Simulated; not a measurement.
TeO$_{2}$:
```xyz
12
Lattice="4.8447 0.0000 0.0000 0.0000 4.8447 0.0000 0.0000 0.0000 7.7033" Properties=species:S:1:pos:R:3 pbc="T T T"
Te     4.6998     4.6998     3.8516
Te     2.5673     2.2774     5.7775
Te     0.1450     0.1450     0.0000
Te     2.2774     2.5673     1.9258
O      3.5754     4.1720     2.4341
O      3.0952     1.1530     4.3599
O      1.2693     0.6728     6.2857
O      1.7496     3.6917     0.5083
O      1.1530     3.0952     3.3434
O      0.6728     1.2693     1.4176
O      3.6917     1.7496     7.1950
O      4.1720     3.5754     5.2692
```

Relaxed with r²SCAN. Independent-particle spectrum: no excitons, no local fields, no scissors shift; 0.1 eV broadening; ε₁ of the summed bands alone.

### Question
Tabulate the dielectric function from plane-wave PAW r²SCAN.

### Answer


| E (eV) | ε₁ xx | ε₂ xx | ε₁ zz | ε₂ zz |
|---|---|---|---|---|
| 0.0 | 4.87 | 0.00 | 5.47 | 0.00 |
| 0.3 | 4.88 | 0.00 | 5.48 | 0.00 |
| 0.6 | 4.91 | 0.00 | 5.51 | 0.00 |
| 0.9 | 4.96 | 0.00 | 5.57 | 0.00 |
| 1.2 | 5.03 | 0.00 | 5.65 | 0.00 |
| 1.5 | 5.12 | 0.00 | 5.76 | 0.00 |
| 1.8 | 5.25 | 0.00 | 5.92 | 0.00 |
| 2.1 | 5.41 | 0.00 | 6.11 | 0.00 |
| 2.4 | 5.63 | 0.00 | 6.38 | 0.00 |
| 2.7 | 5.93 | 0.00 | 6.74 | 0.00 |
| 3.0 | 6.35 | 0.00 | 7.25 | 0.00 |
| 3.3 | 7.04 | 0.00 | 8.10 | 0.00 |
| 3.6 | 8.28 | 0.50 | 9.75 | 0.68 |
| 3.9 | 10.03 | 2.00 | 11.72 | 3.78 |
| 4.2 | 9.48 | 5.54 | 8.11 | 5.65 |
| 4.5 | 6.37 | 6.88 | 7.99 | 5.50 |
| 4.8 | 5.05 | 7.75 | 8.24 | 6.60 |
| 5.1 | 3.78 | 6.11 | 7.08 | 8.05 |
| 5.4 | 2.88 | 4.83 | 2.73 | 9.21 |
| 5.7 | 3.85 | 5.20 | 3.76 | 6.41 |
| 6.0 | 2.50 | 5.48 | 3.86 | 7.28 |
| 6.3 | 1.65 | 4.74 | 2.62 | 7.55 |
| 6.6 | 1.91 | 3.44 | 0.47 | 6.65 |
| 6.9 | 3.12 | 4.03 | 2.19 | 6.20 |
| 7.2 | 2.16 | 5.17 | -0.18 | 6.46 |
| 7.5 | 1.52 | 4.26 | -0.02 | 4.84 |
| 7.8 | 1.53 | 4.51 | 0.29 | 5.31 |
| 8.1 | 1.12 | 4.56 | -0.77 | 4.72 |
| 8.4 | 0.44 | 3.60 | -0.80 | 3.47 |
| 8.7 | 0.20 | 3.81 | -0.37 | 3.31 |
| 9.0 | 0.02 | 3.10 | -0.36 | 3.22 |
| 9.3 | 0.29 | 2.79 | -0.54 | 2.60 |
| 9.6 | 0.50 | 2.58 | -0.05 | 2.20 |
| 9.9 | 0.52 | 2.50 | 0.46 | 2.54 |
| 10.2 | 0.63 | 2.88 | -0.34 | 2.72 |
| 10.5 | 0.11 | 2.54 | -0.03 | 1.81 |
| 10.8 | 0.14 | 2.00 | 0.81 | 2.00 |
| 11.1 | 0.44 | 1.65 | 0.28 | 2.33 |
| 11.4 | 1.03 | 1.74 | 0.80 | 2.36 |
| 11.7 | 0.76 | 1.92 | 0.34 | 1.94 |
| 12.0 | 0.99 | 1.64 | 0.96 | 1.92 |

### Question
From ε at 4.5 eV (xx: 6.37 + 6.88i), find n, k, the normal reflectivity and the absorption coefficient.

### Answer
n = 2.81, k = 1.226, R = 30 %, α = 2kE/ħc = 560000 cm⁻¹.

With all bands, ε∞ without local fields is 5.06 (xx = yy), 5.64 (zz).

Space group P4_12_12. The workflow started from a Materials Project entry (that database holds measured and hypothetical structures alike); the Crystallography Open Database files this formula in space group No. 92, but the cells were not matched. Its standing as an ambient phase is unchecked. Symmetry was held in the r²SCAN relaxation; whether a distortion lowers the energy is not shown. Spin–orbit coupling is left out wherever it is not named.

Potentials: the later of the program's two PAW sets.
